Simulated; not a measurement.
Polymorphs of As, each relaxed with PBEsol (plane waves, PAW):

A: I4_132
a = b = c = 6.9080 Å, α = β = γ = 90.00°

```tsv
atom	site	symmetry	x	y	z
As	8a	.32	0.1250	0.1250	0.1250
```

B: A7 (α-As type) (R-3m)
a = b = 3.7825 Å, c = 10.0999 Å, α = β = 90.00°, γ = 120.00°

| atom | site | symmetry | x | y | z |
|---|---|---|---|---|---|
| As | 6c | 3m | 0.0000 | 0.0000 | 0.2302 |

Task: Put the candidates in order of energy per atom at 0 K, lowest first, for PBEsol.

Result: B (+0 meV/atom), A (+774 meV/atom)

Typed or built starts, not in the databases checked: A. Not the usual ambient phase: A. Unstable at this level: A. All cells were relaxed under the symmetry of their starts (and spin orders); stability against distortions was not tested throughout. Spin–orbit coupling is left out wherever it is not named.

Energies hold the estimated change up to a 700 eV cutoff; steps of a few meV lie near the error of the meshes.

Potentials: the earlier of the program's two PAW sets. The files were generated under PBE; for other functionals the program regenerates the frozen cores, and for LDA and PBEsol the local potential too.
